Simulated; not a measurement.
Input:

Input:
```yaml
crystal:
  lattice:
    - [7.7840220084, 0.0, 0.0]
    - [-3.8920110042, 6.7411608029, 0.0]
    - [0.0, 0.0, 6.3472172211]
  atoms:
    - { symbol: Sn, position: [0.6498457673, 0.8249228837, 0.9942362127] }
    - { symbol: Se, position: [0.0, 0.0, 0.2366675846] }
    - { symbol: Se, position: [0.3249640769, 0.1624820385, 0.7600800594] }
    - { symbol: Sn, position: [0.1750771163, 0.3501542327, 0.9942362127] }
    - { symbol: Se, position: [0.4967184808, 0.5032815192, 0.2507540467] }
    - { symbol: Se, position: [0.8375179615, 0.6750359231, 0.7600800594] }
    - { symbol: Sn, position: [0.1750771163, 0.8249228837, 0.9942362127] }
    - { symbol: Se, position: [0.4967184808, 0.9934369615, 0.2507540467] }
    - { symbol: Se, position: [0.8375179615, 0.1624820385, 0.7600800594] }
    - { symbol: Sn, position: [0.6666666667, 0.3333333333, 0.0074014474] }
    - { symbol: Se, position: [0.0065630385, 0.5032815192, 0.2507540467] }
    - { symbol: Se, position: [0.3333333333, 0.6666666667, 0.7363707145] }
    - { symbol: H, position: [0.0, 0.0, 0.4704052969] }
kpoints:
  mp_grid: { grid: [6, 6, 7] }
hamiltonian:
  xc: r2scan
  dispersion: d4
  pseudopotentials: { paw: { folder: ./paw }, kind: paw }
scf:
  occupations: { method: gaussian, width: 0.05 }
relax:
  f_tol: 0.002
  max_steps: 60
  cell: { stress_tol: 0.008 }
output: { eigenvalues: true }
```

Output (shortened):

```
Pseudopotential: Sn, paw, valence charge 14
Pseudopotential: Se, paw, valence charge 16
Pseudopotential: H, paw, valence charge 1
Functional definition: r2SCAN
Crystal: 13 atoms, lattice volume = 333.060 Å³
Basis set: ecut = 500 eV, 8453 PW (Γ), exchange–correlation on 240×240×192 points (64 copies of the dense FFT grid, shifted against one another)
Bands: 111, of which v1, the nominal top of the filled ones, is band 93 counted from 1 (92 counted from 0)
Symmetry: 6 space group operations
Space group: P3m1 (ITA 156), of the structure as read, at distance tolerance 6.9e-5 Å
k-points: 37 of 252 (time reversal used)
SCF 1 converged in 9 iterations: F = -68001.670878 eV  dr2 = 8.26e-9
relax step   1: F+E_penalty+E_count = -68001.67087795 eV  Δ(F+E_penalty+E_count) = +0.000e0 eV  max|allowed force component| = 6.205e-2 eV/Å  Δτ_max = 0.0000 Å  P = -0.009 GPa  Ω = 333.060 Å³  (9 SCF iters, dr2 threshold 1.00e-7 eV, accepted)
Crystal: 13 atoms, lattice volume = 331.125 Å³
Basis set: ecut = 500 eV, 8393 PW (Γ), exchange–correlation on 240×240×192 points (64 copies of the dense FFT grid, shifted against one another)
SCF 2 converged in 6 iterations: F = -68001.669347 eV  dr2 = 4.30e-8
relax step   2: F+E_penalty+E_count = -68001.66934728 eV  Δ(F+E_penalty+E_count) = +1.531e-3 eV  max|allowed force component| = 1.136e-1 eV/Å  Δτ_max = 0.0271 Å  P = -0.043 GPa  Ω = 331.125 Å³  energy of the carried Pulay correction = +9.283e-5 eV  (6 SCF …
Crystal: 13 atoms, lattice volume = 332.437 Å³
SCF 3 converged in 10 iterations: F = -68001.673284 eV  dr2 = 1.41e-12
relax step   3: F+E_penalty+E_count = -68001.67328441 eV  Δ(F+E_penalty+E_count) = -2.406e-3 eV  max|allowed force component| = 1.939e-2 eV/Å  Δτ_max = 0.0132 Å  P = -0.007 GPa  Ω = 332.437 Å³  energy of the carried Pulay correction = +2.981e-5 eV  (10 SCF iters, accepted)
Crystal: 13 atoms, lattice volume = 332.232 Å³
SCF 4 converged in 5 iterations: F = -68001.673316 eV  dr2 = 4.57e-9
relax step   4: F+E_penalty+E_count = -68001.67331597 eV  Δ(F+E_penalty+E_count) = -3.156e-5 eV  max|allowed force component| = 5.665e-3 eV/Å  Δτ_max = 0.0014 Å  P = +0.000 GPa  Ω = 332.232 Å³  energy of the carried Pulay correction = +3.962e-5 eV  (5 SCF …
Crystal: 13 atoms, lattice volume = 332.278 Å³
SCF 5 converged in 5 iterations: F = -68001.673318 eV  dr2 = 7.07e-10
relax step   5: F+E_penalty+E_count = -68001.67331827 eV  Δ(F+E_penalty+E_count) = -2.294e-6 eV  max|allowed force component| = 3.390e-3 eV/Å  Δτ_max = 0.0003 Å  P = -0.001 GPa  Ω = 332.278 Å³  energy of the carried Pulay correction = +3.745e-5 eV  (5 SCF …
Crystal: 13 atoms, lattice volume = 332.288 Å³
SCF 6 converged in 6 iterations: F = -68001.673319 eV  dr2 = 1.72e-10
relax step   6: F+E_penalty+E_count = -68001.67331914 eV  Δ(F+E_penalty+E_count) = -8.704e-7 eV  max|allowed force component| = 4.814e-4 eV/Å  Δτ_max = 0.0007 Å  P =  0.000 GPa  Ω = 332.288 Å³  energy of the carried Pulay correction = +3.696e-5 eV  (6 SCF …
Crystal: 13 atoms, lattice volume = 332.288 Å³
SCF 7 converged in 5 iterations: F = -68001.673284 eV  dr2 = 1.72e-12
relax step   7: F+E_penalty+E_count = -68001.67328379 eV  Δ(F+E_penalty+E_count) = +3.535e-5 eV  max|allowed force component| = 4.811e-4 eV/Å  Δτ_max = 0.0000 Å  P =  0.000 GPa  Ω = 332.288 Å³  stress off target by 1.10e-3 GPa  SCF on the basis re-selected at …
SCF converged after 5 iterations
Stability not checked: this state was not tested for a lower state beside it, because too few of the mixer's solves of this state at the end of the SCF gave a …
Free energy (F): -68001.673284 eV
Harris-Foulkes:  -68001.673284 eV  (|F-HF|=1.46e-11)
Internal energy: -68001.669652 eV  (E = F + TS)
E sigma→0 (E₀):  -68001.671468 eV
Entropy (-TS):   -0.003632 eV (-0.279 meV/atom)
Fermi energy:    7.956939 eV
--- Per-component energies (eV) ---
  E_band       = -3779.051185
  E_kinetic    = 1569.283022
  E_local      = -27676.348002  (includes V_loc(G=0)·N_el)
  E_nonlocal   = -2253.940285
  E_hartree    = 14296.699333
  E_xc         = -1114.029449
  E_vxc        = -1125.479858  (∫ρ·V_xc dr)
  E_paw        = -34720.970002  (= ΣΔE_a)
  E_vpaw       = -2946.760239  (= ΣTr[D̂ρ^β])
  E_aug_tail   = 0.000261  (compensation charges beyond the density's cutoff)
  E_vtau       = 60.795228  (kinetic-family band-sum trace: ∫τ·v_τ [+ j·A + Jᵃ·Aᵃ] dr)
  E_ewald      = -18089.604581
  E_disp       = -1.583155  (pairwise vdW)
  E_core_change = -11.176795  (= ΣΔE_core)
  E_smearing   = -0.003632  (= −TS)
  E_closure    = 0.000000  (closes the sum)
  Σ components = -68001.673284   (vs F -68001.673284, Δ=0.00e0)
--- Forces (eV/Å), atoms counted from 1 ---
  atom   1  Sn     0.00012234     0.00007063     0.00022440
  atom   2  Se     0.00000000     0.00000000    -0.00005075
  atom   3  Se     0.00036519     0.00021084    -0.00010217
  atom   4  Sn     0.00000000    -0.00014126     0.00022440
  atom   5  Se    -0.00041661     0.00024053    -0.00009981
  atom   6  Se     0.00000000    -0.00042168    -0.00010217
  atom   7  Sn    -0.00012234     0.00007063     0.00022440
  atom   8  Se     0.00000000    -0.00048106    -0.00009981
  atom   9  Se    -0.00036519     0.00021084    -0.00010217
  atom  10  Sn     0.00000000     0.00000000    -0.00009414
  atom  11  Se     0.00041661     0.00024053    -0.00009981
  atom  12  Se     0.00000000     0.00000000     0.00018475
  atom  13  H      0.00000000     0.00000000    -0.00010776
  max |Σ_I F_I| component: 6.41e-7 eV/Å
--- Stress (GPa, compression-positive) ---
        0.000054       0.000000       0.000000
        0.000000       0.000054       0.000000
        0.000000       0.000000      -0.001100
  P = ⅓ Tr σ = -0.0003 GPa (-0.003 kbar)
--- Band table (eV; the first three rows and the last of 37) ---
  k-point 0: bands = ["-41.5122", "-41.4565", "-41.4565", "-41.3528", "-41.3528", "-40.9550", "-40.9550", "-40.9435", "-40.9435", "-40.9363", "-40.8164", "-40.8164", "-40.8160", "-40.8149", "-40.8147", "-40.8147", "-40.8067", "-40.8067", "-40.8063", …
  k-point 1: bands = ["-41.5122", "-41.4565", "-41.4565", "-41.3528", "-41.3528", "-40.9550", "-40.9550", "-40.9435", "-40.9435", "-40.9363", "-40.8164", "-40.8164", "-40.8160", "-40.8149", "-40.8147", "-40.8147", "-40.8067", "-40.8067", "-40.8063", …
  k-point 2: bands = ["-41.5122", "-41.4565", "-41.4565", "-41.3528", "-41.3528", "-40.9550", "-40.9550", "-40.9435", "-40.9435", "-40.9363", "-40.8164", "-40.8164", "-40.8160", "-40.8149", "-40.8147", "-40.8147", "-40.8067", "-40.8067", "-40.8063", …
  k-point 36: bands = ["-41.5122", "-41.4565", "-41.4565", "-41.3528", "-41.3528", "-40.9550", "-40.9550", "-40.9435", "-40.9435", "-40.9363", "-40.8164", "-40.8163", "-40.8161", "-40.8148", "-40.8148", "-40.8147", "-40.8067", "-40.8066", "-40.8065", …
--- Relaxed structure (6 steps of the walk, 5 accepted, 1 SCFs on fresh bases) ---
  F+E_penalty+E_count = -68001.67328379 eV   max|allowed force component| = 4.811e-4 eV/Å   (the final SCF, on the basis selected at the relaxed cell)
  cell:  # Å, volume = 332.2879 Å³
    - [7.777339120755413, 0.0, -4.2071249947768806e-19]
    - [-3.8886695603777066, 6.735373252420718, 2.1035624973885452e-19]
    - [-3.4305576460773924e-19, 0.0, 6.3433966407047295]
  atoms:
    - { symbol: Sn, position: [0.6498600486780722, 0.8249300243390362, 0.9940104375548595] }
    - { symbol: Se, position: [-2.873512221260891e-17, 1.7657571073351428e-17, 0.23732033868063435] }
    - { symbol: Se, position: [0.3269409863826025, 0.16347049319130125, 0.7595956156285368] }
    - { symbol: Sn, position: [0.17506997566096377, 0.35013995132192755, 0.9940104375548595] }
    - { symbol: Se, position: [0.4974764826260035, 0.5025235173739963, 0.25127860744139185] }
    - { symbol: Se, position: [0.8365295068086989, 0.6730590136173976, 0.7595956156285368] }
    - { symbol: Sn, position: [0.17506997566096377, 0.8249300243390362, 0.9940104375548595] }
    - { symbol: Se, position: [0.4974764826260036, 0.9949529652520073, 0.25127860744139185] }
    - { symbol: Se, position: [0.8365295068086986, 0.16347049319130125, 0.7595956156285368] }
    - { symbol: Sn, position: [0.6666666666666665, 0.33333333333333337, 0.007921147572396047] }
    - { symbol: Se, position: [0.005047034747992646, 0.5025235173739963, 0.25127860744139185] }
    - { symbol: Se, position: [0.3333333333333333, 0.6666666666666667, 0.7352589618474877] }
    - { symbol: H, position: [-2.873984425983056e-17, 1.7657571073351422e-17, 0.47090156982511516] }
```

Cost: very roughly 25 core-minutes on shared cores.

The start of the workflow was typed in or built on a structure type; neither database checked (COD, Materials Project) lists it. It is a made-up cell: a 2×2 cell of layered SnSe₂ with one H atom bound to a Se atom. It holds an odd number of electrons (185) and was run without spin polarisation, so whether a magnetic state lies lower is not shown. Symmetry was held in the r²SCAN+D4 relaxation; whether a distortion lowers the energy is not shown. Spin–orbit coupling is left out wherever it is not named.

Potentials: the earlier of the program's two PAW sets. The files were generated under PBE; for other functionals the program regenerates the frozen cores, and for LDA and PBEsol the local potential too.

The program is a plane-wave DFT code.
